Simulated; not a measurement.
B:
```xyz
8
Lattice="5.0399 0.0000 0.0000 -2.5199 4.3647 0.0000 0.0000 0.0000 26.0000" Properties=species:S:1:pos:R:3 pbc="T T F"
B     -0.8355     1.4471    13.0000
B     -1.6845     2.9176    13.0000
B      1.6709     0.0000    13.0000
B      0.8355     1.4471    13.0000
B      0.0000     2.9098    13.0000
B      3.3689     0.0000    13.0000
B      2.5199     1.4549    13.0000
B      1.6845     2.9176    13.0000
```
Free-standing layer in the xy plane with vacuum along z and no interaction between images.

Relaxed with r²SCAN+D4.

Question: All from the unnamed program at the r²SCAN+D4 level (PAW), unless another level is named. Give the electronic character.

Answer: metallic.

Question: And the work function?

Answer: 4.13 eV.

Space group P6/mmm (α boron sheet). The layer was typed in or built on a layer type; whether it exists free-standing was not checked. It is flat by the symmetry kept. Symmetry was held in the r²SCAN+D4 relaxation. At this level the flat layer is dynamically unstable (imaginary phonons).

Potentials: the later of the program's two PAW sets.
